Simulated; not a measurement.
A starting guess for MgInGaO4:

```
CELL_PARAMETERS angstrom
      1.66761     0.96279     8.79606
     -1.66761     0.96279     8.79606
      0.00000    -1.92559     8.79606
ATOMIC_POSITIONS crystal
  In 0.00000 0.00000 0.00000
  Ga 0.21710 0.21710 0.21710
  Mg 0.78290 0.78290 0.78290
  O  0.12820 0.12820 0.12820
  O  0.87180 0.87180 0.87180
  O  0.29280 0.29280 0.29280
  O  0.70720 0.70720 0.70720
```

Q: What pressure and largest force component does plane-wave PAW PBEsol find here?

A: -4.8 GPa and 1.72 eV/Å.

Q: Cell and atoms are relaxed under the start's symmetry. What changes?

A: The volume shrinks by 3.6 % and the energy changes by -79 meV/atom; space group R3m. Structure at the end of this first relaxation, on an 8×8×8 k-mesh:
```
CELL_PARAMETERS angstrom
      1.67195     0.96530     8.43319
     -1.67195     0.96530     8.43319
      0.00000    -1.93060     8.43319
ATOMIC_POSITIONS crystal
  In 0.99799 0.99799 0.99799
  Ga 0.21237 0.21237 0.21237
  Mg 0.78446 0.78446 0.78446
  O  0.13508 0.13508 0.13508
  O  0.87603 0.87603 0.87603
  O  0.28858 0.28858 0.28858
  O  0.70548 0.70548 0.70548
```

The cell is a constructed one: a structure type filled with these elements; neither database checked (COD, Materials Project) lists it. Whether it is the stable phase at ambient conditions was not checked. Symmetry was held in the PBEsol relaxation; whether a distortion lowers the energy is not shown.

Potentials: the earlier of the program's two PAW sets. The files were generated under PBE; for other functionals the program regenerates the frozen cores, and for LDA and PBEsol the local potential too.
